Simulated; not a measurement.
Bi2Se3 — quadrupolar parameters

The cell is a COD entry, ions relaxed with PBE at fixed cell.

```
CELL_PARAMETERS angstrom
2.07150 1.19598 9.54533
-2.07150 1.19598 9.54533
0.00000 -2.39196 9.54533
ATOMIC_POSITIONS crystal
Bi 0.40061 0.40061 0.40061
Bi 0.59939 0.59939 0.59939
Se 0.00000 0.00000 0.00000
Se 0.21115 0.21115 0.21115
Se 0.78885 0.78885 0.78885
```

Atoms are numbered from 1 in the order listed; like atoms form one site, named after its first atom.

All values are calculated (DFT, r2SCAN, plane waves and PAW, scalar-relativistic, 500 eV cutoff, Γ-centred 9×9×9 k-points, Fermi–Dirac smearing 0.02 eV), not measured.

Conventions: |V_zz| ≥ |V_yy| ≥ |V_xx|, η = (V_xx − V_yy)/V_zz, C_Q = eQV_zz/h. Directions are in the Cartesian axes of the cell vectors above, for the atom listed; none is given where the gradient is under 0.02 or η is above 0.95.

Question: Which values are expected at the nuclei?

Answer: 

| site | first atom | first shell | V_zz (10²¹ V/m²) | η | direction of V_zz (x, y, z) |
| --- | --- | --- | --- | --- | --- |
| Bi | 1 | 6 Se at 2.86–3.07 Å | 1.31 | 0.00 | 0.00 0.00 1.00 |
| Se3 | 3 | 6 Bi at 3.07 Å | 7.32 | 0.00 | 0.00 0.00 1.00 |
| Se4 | 4 | 3 Bi at 2.86 Å | -2.02 | 0.00 | 0.00 0.00 1.00 |

An axis of threefold or higher order runs through Bi, Se3 and Se4, so V_zz lies along it and η is zero.

Spin–orbit coupling is left out, which by the program's warning shifts gradients at and beside heavy atoms such as Bi by some per cent, and by up to a factor of two. With a gap of 0.5 eV on this mesh, the gradients can still move by some per cent as the k-mesh gets denser.

Timing: the run behind this (5 atoms in its input) took 43 s on 4 threads of Arm Neoverse N1, with a peak memory of 1.1 GiB. The command was `dft run input.yaml --threads 4 --pin off --max-ram 8192MiB --backend cpu --events-out ev --progress --plain --runs-dir out`. The host was shared with other jobs. The program was a development build.
